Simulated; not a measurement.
An input:

Input:
```yaml
crystal:
  lattice:
    - [-2.1947522, 2.1947522, 5.2556875207]
    - [2.1947522, -2.1947522, 5.2556875207]
    - [2.1947522, 2.1947522, -5.2556875207]
  atoms:
    - { symbol: Sr, position: [0.0, 0.0, 0.0] }
    - { symbol: Zn, position: [0.25, 0.75, 0.5] }
    - { symbol: Zn, position: [0.75, 0.25, 0.5] }
    - { symbol: Ge, position: [0.6204768487, 0.6204768487, 0.0] }
    - { symbol: Ge, position: [0.3795231513, 0.3795231513, 0.0] }
kpoints:
  mp_grid: { grid: [13, 13, 13] }
  band_path:
    path:
      - [[0.0, 0.0, 0.0], [0.0, 0.0, 0.5], [0.25, 0.25, 0.25], [0.0, 0.5, 0.0], [0.0, 0.0, 0.0], [0.5, 0.5, -0.5], [0.2935965299, 0.7064034701, -0.2935965299]]  # Γ-X-P-N-Γ-M-S
      - [[-0.2935965299, 0.2935965299, 0.2935965299], [0.0, 0.0, 0.0]]  # S_0-Γ
      - [[0.0, 0.0, 0.5], [-0.0871930598, 0.0871930598, 0.5]]  # X-R
      - [[0.5, 0.5, -0.0871930598], [0.5, 0.5, -0.5]]  # G-M
    npoints: 12
hamiltonian:
  xc: r2scan
  pseudopotentials: { kind: paw }
scf:
  n_extra_bands: 10
  convergence: { dr2_threshold: 0.0000000001 }
  occupations: { method: gaussian, width: 0.05 }
checkpoint: { write: metal.run }
output:
  forces: true
  stress: true
  eigenvalues: true
  cutoff_correction: 700 eV
  dos:
    e_range: [-15.0, 12.0]
    de: 0.05
    nscf_kmesh: { grid: [20, 20, 20] }
    projected: { site_lists: { cell: [Ge, Sr, Zn] } }
```

Task: How many symmetry operations and irreducible k-points will the run report?

Result: 16 operations, 196 of 2197 k-points.

Task: With a cutoff of 500 eV, how many plane waves at Γ?

Result: 2527.

It took roughly 8 core-minutes on shared server cores.

Space group I4/mmm. The first step of the workflow began from a Materials Project structure, measured or hypothetical; the Crystallography Open Database copy checked does not list it. Whether it is the stable phase at ambient conditions was not checked. Symmetry was held in the r²SCAN relaxation; its stability against distortions is not shown here.

Potentials: the later of the program's two PAW sets.

The program is a plane-wave DFT code.
